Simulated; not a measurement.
## K₂TlMoF₆, settings compared

The input file (plane waves):

```yaml
crystal:
  lattice:
    - [0.0, 4.592135, 4.592135]
    - [4.592135, 0.0, 4.592135]
    - [4.592135, 4.592135, 0.0]
  atoms:
    - { symbol: Tl, position: [0.5, 0.5, 0.5] }
    - { symbol: K, position: [0.25, 0.25, 0.25] }
    - { symbol: K, position: [0.75, 0.75, 0.75] }
    - { symbol: F, position: [0.782, 0.218, 0.218] }
    - { symbol: F, position: [0.218, 0.782, 0.218] }
    - { symbol: F, position: [0.218, 0.782, 0.782] }
    - { symbol: F, position: [0.782, 0.218, 0.782] }
    - { symbol: F, position: [0.218, 0.218, 0.782] }
    - { symbol: F, position: [0.782, 0.782, 0.218] }
    - { symbol: Mo, position: [0.0, 0.0, 0.0] }
  symmetry: { tolerance: 0.0003 }
kpoints:
  mp_grid: { grid: [4, 4, 4], shift: [0, 0, 0] }
magnetization:
  spin_polarized: false
scf:
  occupations: { method: fermi_dirac, width: 0.0144 }
hamiltonian:
  pseudopotentials: { kind: paw }
  xc: pbe
basis:
  ecutwfc: 420
output:
  forces: true
  stress: true
  eigenvalues: true
```

Run with:

```bash
dft run input.yaml --threads 1 --pin off --max-ram 2560MiB --backend cpu --events-out ev --progress --plain --runs-dir out
```

Origin of the cell: a known structure type with other elements, at an estimated volume, so it need not be a known compound.

Output of this run (shortened):

```
Pseudopotentials: kind: paw
Pseudopotential: Tl, paw, valence charge 13, recommended cutoff 420 eV (normal), Tl.paw
Pseudopotential: K, paw, valence charge 9, recommended cutoff 420 eV (normal), K.paw
Pseudopotential: F, paw, valence charge 7, recommended cutoff 420 eV (normal), F.paw
Pseudopotential: Mo, paw, valence charge 14, recommended cutoff 420 eV (normal), Mo.paw
Functional definition: PBE
  exchange = pbe_x(kappa = kappa, mu = beta*pi^2/3)
  correlation = pbe_c(beta = beta)
Crystal: 10 atoms, lattice volume = 193.675 Å³
Basis set: ecut = 420 eV, 3767 PW (Γ), exchange–correlation on 90×90×90 points (8 copies of the dense FFT grid, shifted against one another)
Bands: 54, of which v1, the nominal top of the filled ones, is band 44 counted from 1 (43 counted from 0)
Symmetry: 48 space group operations
[… 10 lines left out …]
Initial density: superposition of atomic densities (neutral atoms: chi_scale 0, normalization atom), corrected by the library's trained network
Functional: x = pbe(κ = 0.804, μ = 0.219515), c = pbe(β = 0.066725)
SCF iter   1: F=—  HF=-24331.101838 eV  Δρ=1.99e-3  dr2=1.38e-2  defer=2
SCF iter   2: F=—  HF=-24331.106864 eV  Δρ=1.73e-3  dr2=1.13e-2  defer=31
SCF iter   3: F=—  HF=-24331.106659 eV  Δρ=1.63e-3  dr2=1.01e-2  defer=31
SCF iter   4: F=—  HF=-24331.106117 eV  Δρ=1.50e-3  dr2=7.79e-3  defer=31
SCF iter   5: F=—  HF=-24331.105243 eV  Δρ=1.18e-3  dr2=3.90e-3  defer=31
SCF iter   6: F=—  HF=-24331.104412 eV  Δρ=4.80e-4  dr2=4.76e-4  defer=31
SCF iter   7: F=—  HF=-24331.104507 eV  Δρ=2.16e-4  dr2=8.33e-5  defer=31
SCF iter   8: F=—  HF=-24331.104657 eV  Δρ=7.20e-5  dr2=8.85e-6  defer=31
SCF iter   9: F=—  HF=-24331.104656 eV  Δρ=1.87e-5  dr2=9.73e-7  defer=31
SCF iter  10: F=—  HF=-24331.104657 eV  Δρ=5.08e-6  dr2=1.25e-7  defer=31
SCF iter  11: F=-24331.104657 eV  HF=-24331.104657 eV  Δρ=1.75e-6  dr2=4.08e-9
SCF 1 converged in 11 iterations: F = -24331.104657 eV  dr2 = 4.08e-9
SCF converged after 11 iterations
Free energy (F): -24331.104657 eV
Harris-Foulkes:  -24331.104657 eV  (|F-HF|=7.64e-11)
Internal energy: -24331.070737 eV  (E = F + TS)
E sigma→0 (E₀):  -24331.087697 eV
Entropy (-TS):   -0.033920 eV (-3.392 meV/atom)
Fermi energy:    7.416074 eV
--- Per-component energies (eV) ---
  E_band       = -718.821557
  E_kinetic    = 2521.629594
  E_local      = -8146.054831  (includes V_loc(G=0)·N_el)
  E_nonlocal   = 929.512720
  E_hartree    = 3078.338621
  E_xc         = -1163.434985
  E_vxc        = -1313.922816  (∫ρ·V_xc dr)
  E_paw        = -16129.902896  (= ΣΔE_a)
  E_vpaw       = -866.678223  (= ΣTr[D̂ρ^β])
  E_aug_tail   = 0.012598  (compensation charges beyond the density's cutoff)
  E_ewald      = -5421.171557
  E_smearing   = -0.033920  (= −TS)
  Σ components = -24331.104657   (vs F -24331.104657, Δ=0.00e0)
--- Forces (eV/Å), atoms counted from 1 ---
  atom   1  Tl     0.000000    -0.000000    -0.000000
  atom   2  K      0.000000    -0.000000    -0.000000
  atom   3  K     -0.000000     0.000000    -0.000000
[… 2 lines left out …]
  atom   6  F     -0.600965    -0.000000     0.000000
  atom   7  F      0.000000    -0.600965     0.000000
  atom   8  F     -0.000000     0.000000     0.600965
  atom   9  F     -0.000000    -0.000000    -0.600965
  atom  10  Mo     0.000000    -0.000000     0.000000
  max |Σ_I F_I| component: 3.33e-16 eV/Å
--- Stress (GPa, compression-positive) ---
        3.603456      -0.000000      -0.000000
        0.000000       3.603456      -0.000000
        0.000000       0.000000       3.603456
  P = ⅓ Tr σ = 3.6035 GPa (36.035 kbar)
```

The same input was run again with these changes:

1. `scf.convergence.dr2_threshold` default → 1.0e-09
2. `scf.convergence.dr2_threshold` default → 1.0e-06; `hamiltonian.xc` pbe → rpbe; `scf.occupations.width` 0.0144 → default; `scf.occupations.method` fermi_dirac → tetrahedron_uncorrected
3. `scf.eigensolver.kind` default → davidson
4. `basis.ecutrho_ratio` default → 2; `scf.max_iter` default → 100

| run | end | SCF iterations | P (GPa) | max force component (eV/Å) | moment (μB) | ΔE(σ→0) (meV/atom) |
| --- | --- | --- | --- | --- | --- | --- |
| base | converged | 11 | 3.60 | 0.601 | – | 0 |
| 1 | converged | 12 | 3.60 | 0.601 | – | 0.00 |
| 2 | converged | 7 | 6.17 | 0.762 | – | – |
| 3 | converged | 10 | 3.60 | 0.601 | – | 0.00 |
| 4 | converged | 11 | 4.08 | 0.592 | – | -4.23 |

Energies are compared only where functional, datasets, charge and starting cell are the same.

Not properties of the system: run 4 (a density cutoff below four times the waves').

Caveats of the base run: no moments, though an odd count or open d shells may carry them; no spin-orbit coupling, though heavy elements are present.

Run 2: forces of this functional can be a tenth off on datasets made under PBE; the SCF threshold is loose for forces.
Run 4: the cutoff lies below the datasets' advice.

The base run ran for 3.9 s on 1 thread of Intel(R) Xeon(R) Platinum 8559C (Emerald Rapids) (shared host), peak memory 0.54 GiB, from the program's own first density.
